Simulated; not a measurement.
**CuInP2Te6 as a free-standing sheet: computed properties**

CuInP2Te6:
```yaml
crystal:
  lattice:
    - [7.00465, 0.00000, 0.00000]
    - [-3.50232, 6.06620, 0.00000]
    - [0.00000, 0.00000, 34.00000]
  atoms:
    - { symbol: P, position: [0.00000, 0.00000, 0.53155] }
    - { symbol: Te, position: [0.96741, 0.32042, 0.55495] }
    - { symbol: Te, position: [0.35301, 0.03259, 0.55495] }
    - { symbol: Te, position: [0.67958, 0.64699, 0.55495] }
    - { symbol: Cu, position: [0.33333, 0.66667, 0.54285] }
    - { symbol: In, position: [0.66667, 0.33333, 0.48980] }
    - { symbol: P, position: [0.00000, 0.00000, 0.46400] }
    - { symbol: Te, position: [0.04302, 0.68419, 0.44505] }
    - { symbol: Te, position: [0.64117, 0.95698, 0.44505] }
    - { symbol: Te, position: [0.31581, 0.35883, 0.44505] }
```
The layer is periodic in x and y and isolated along z.

Method: the unnamed program at the PBE level (PAW). Lattice and atoms are relaxed at this level; other levels are named.

### Structure

| Quantity | Value |
|---|---|
| In-plane lattice | a = 7.005 Å |
| Distance between the outermost nuclei | 3.74 Å |

### Electronic structure

| Item | Value |
|---|---|
| Band gap | 0.33 eV (direct) |
| Valence-band maximum | at Γ |
| Conduction-band minimum | at Γ |
| Ionisation potential (Kohn–Sham) | 4.88 from the upper, 5.16 eV from the lower vacuum level |
| Electron affinity (Kohn–Sham) | 4.55 from the upper, 4.83 eV from the lower vacuum level |
| Electron effective mass, in the valley at Γ | 0.073 mₑ |
| Hole effective mass, in the valley at Γ | band 1: 0.99 mₑ; band 2: 0.10 mₑ |
| Hole effective mass with spin–orbit coupling, in the valley at Γ | 0.12 mₑ |
| Step of the vacuum level across the layer | 0.27 eV |
| Gap with spin–orbit coupling | 0.19 eV |

Space group P3 (polar CuInP2S6-type). The layer was typed in or built on a layer type; whether it exists free-standing was not checked. Symmetry was held in the PBE relaxation; whether a distortion lowers the energy is not shown. No spin polarisation was allowed. Spin–orbit coupling is left out wherever it is not named.

Potentials: the later of the program's two PAW sets.
